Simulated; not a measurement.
LaF3:
Space group P6₃/mmc (No. 194); a = b = 4.129 Å, c = 7.287 Å, α = β = 90.00°, γ = 120.00°

```json
[
 {"atom": "La", "site": "2c", "symmetry": "-6m2", "x": "0.3333", "y": "0.6667", "z": "0.2500"},
 {"atom": "F", "site": "4f", "symmetry": "3m.", "x": "0.6667", "y": "0.3333", "z": "0.0799"},
 {"atom": "F", "site": "2b", "symmetry": "-6m2", "x": "0.0000", "y": "0.0000", "z": "0.2500"}
]
```

Relaxed at zero pressure with the unnamed program at the PBEsol level (PAW).

Q: The volume is lowered by 3 % and shape and atoms relax at that volume. What pressure results, and how do the axes share the change?

A: 4.0 GPa; a -1.0 %, b -1.0 %, c -1.0 %; the energy rises by 5 meV/atom.

Q: The gap sampled on the k-mesh is 6.03 eV before. And after?

A: 6.17 eV.

Q: Give the new structure.

A: 
Space group P6₃/mmc (No. 194); a = b = 4.087 Å, c = 7.216 Å, α = β = 90.00°, γ = 120.00°

```csv
atom,site,symmetry,x,y,z
La,2c,-6m2,0.3333,0.6667,0.2500
F,4f,3m.,0.6667,0.3333,0.0806
F,2b,-6m2,0.0000,0.0000,0.2500
```

The phase is kept; no other phase was compared at this pressure.

Space group P6_3/mmc. The first step of the workflow began from a Materials Project structure, measured or hypothetical; the Crystallography Open Database files this formula in space group No. 194, but the cells were not matched. Whether it is the stable phase at ambient conditions was not checked. Symmetry was held in the PBEsol relaxation; whether a distortion lowers the energy is not shown. Spin–orbit coupling is left out wherever it is not named.

Potentials: the later of the program's two PAW sets.
